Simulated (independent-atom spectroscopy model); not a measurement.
## X-ray reflectivity of Ni / In / Si

Calculated: specular X-ray reflectivity by Parratt recursion with Névot-Croce roughness and Henke factors; no beam divergence or background; θ is the grazing angle of incidence, not 2θ. Photon energy 6930.3 eV; layers from the top.

| layer | density (g/cm³) | thickness (nm) | roughness of its top (nm) |
| --- | --- | --- | --- |
| Ni | 8.54 | 5.34 | 0.52 |
| In | 6.58 | 16.2 | 0.92 |
| Si | 2.33 | substrate | 0.2 |

(θ (°), log₁₀ R): (0.100, -0.01), (0.150, -0.01), (0.200, -0.01), (0.250, -0.02), (0.300, -0.03), (0.350, -0.06), (0.400, -0.13), (0.450, -0.45), (0.500, -0.67), (0.550, -0.74), (0.600, -1.12), (0.650, -1.49), (0.700, -1.44), (0.750, -1.56), (0.800, -2.03), (0.850, -2.57), (0.900, -2.30), (0.950, -2.30), (1.000, -2.75), (1.050, -3.47), (1.100, -2.83), (1.150, -2.66), (1.200, -2.92), (1.250, -3.55), (1.300, -3.27), (1.350, -2.94), (1.400, -3.00), (1.450, -3.43), (1.500, -4.01), (1.550, -3.50), (1.600, -3.32), (1.650, -3.51), (1.700, -4.23), (1.750, -4.43), (1.800, -3.80), (1.850, -3.74), (1.900, -4.12), (1.950, -5.52), (2.000, -4.40), (2.050, -4.02), (2.100, -4.11), (2.150, -4.73), (2.200, -5.63), (2.250, -4.47), (2.300, -4.28), (2.350, -4.50), (2.400, -5.44), (2.450, -5.36), (2.500, -4.65), (2.550, -4.59)

The reflectivity stays below one half from 0.45° on. Away from its ends the grid shows 9 minima deeper than 0.02 in log₁₀ R, and log₁₀ R is -4.6 at 2.55°.
